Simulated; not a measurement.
# Is this Y5BeAl stable against decomposition?

These are results of DFT PBE, scalar-relativistic, plane waves, PAW, not measurements. All cells share a 420 eV cutoff and Γ-centred k meshes spaced at most about 0.3 Å⁻¹ (about 0.25 or finer for metals, 2π included). No spin polarisation.

Formation energies are uncorrected and refer to the elements' standard structures at the same level.

All energies are static (0 K, no zero-point motion).

The competitors are the elements and 9 reference phases of this chemical system (from databases or known types, among them BeAl3, Y2Al, Y3Al, Y3Al2, Y5Al3, YAl, YAl2, YAl3), relaxed at the same level; other known phases may be missing.

The candidate was reached from: YGa5Co type (P4/mmm).

```
Y Be Al
1.0
     4.71416    0.00000    0.00000
     0.00000    4.71416    0.00000
     0.00000    0.00000    8.53402
Y Be Al
5 1 1
Direct
  0.00000 0.50000 0.29865
  0.00000 0.50000 0.70135
  0.50000 0.00000 0.29865
  0.50000 0.00000 0.70135
  0.50000 0.50000 0.00000
  0.00000 0.00000 0.50000
  0.00000 0.00000 0.00000
```

**Question.** Into what would it decompose?

**Answer.** Its formation energy is 0.031 eV/atom. The lowest competing mixture at this composition is this:

```tsv
phase	space group	source	share of atoms	ΔE_f (eV/atom)
Y	-	element	0.4176	0.000
Y2Al	Pnma (No. 62)	Materials Project	0.4286	-0.318
YBe13	Fm-3c (No. 226)	Materials Project	0.1538	-0.186
```

The mixture lies at -0.165 eV/atom, and the candidate lies 196 meV/atom above it. The candidate matches no cell in the subsets of the Crystallography Open Database and the Materials Project at hand. It is metastable at best. Whether it is a true minimum wasn't tested by phonons.
